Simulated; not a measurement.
A starting guess for HfNF:

```xyz
12
Lattice="5.3549 0.0000 0.0000 0.0000 5.1594 0.0000 0.0000 0.0000 5.1686" Properties=species:S:1:pos:R:3 pbc="T T T"
Hf     0.1606     1.3776     1.2922
Hf     5.1943     3.7819     3.8765
Hf     2.8381     3.7819     1.2922
Hf     2.5168     1.3776     3.8765
F      1.9331     0.3508     0.5479
F      3.4218     4.8086     3.1322
F      4.6106     4.8086     0.5479
F      0.7443     0.3508     3.1322
N      1.2263     2.7706     0.0000
N      4.1286     2.3888     2.5843
N      3.9037     2.3888     0.0000
N      1.4512     2.7706     2.5843
```

Question: What pressure and largest force component does DFT-PBE with PAW potentials find here?

Answer: 3.3 GPa and 8.51 eV/Å.

Question: Cell and atoms are relaxed under the start's symmetry. What changes?

Answer: The volume grows by 8.2 % and the energy changes by -443 meV/atom; space group Pbcm (from Pca2_1). Structure at the end of this first relaxation, on a coarse k-mesh:
```xyz
12
Lattice="5.3810 0.0000 0.0000 0.0000 5.2110 0.0000 0.0000 0.0000 5.5081" Properties=species:S:1:pos:R:3 pbc="T T T"
Hf     0.0469     1.7013     1.1126
Hf     5.3340     3.5096     3.8667
Hf     2.7374     3.5096     1.1126
Hf     2.6436     1.7013     3.8667
F      1.8025     0.1986     1.1127
F      3.5784     5.0124     3.8667
F      4.4930     5.0124     1.1127
F      0.8879     0.1986     3.8667
N      1.3453     2.7202    -0.2644
N      4.0357     2.4908     2.4897
N      4.0357     2.4908    -0.2644
N      1.3452     2.7202     2.4897
```

The start of the workflow was typed in or built on a structure type; neither database checked (COD, Materials Project) lists it. Its standing as an ambient phase is unchecked. Symmetry was held in the PBE relaxation; whether a distortion lowers the energy is not shown. No spin polarisation was allowed. Spin–orbit coupling is left out wherever it is not named.

Potentials: the earlier of the program's two PAW sets.
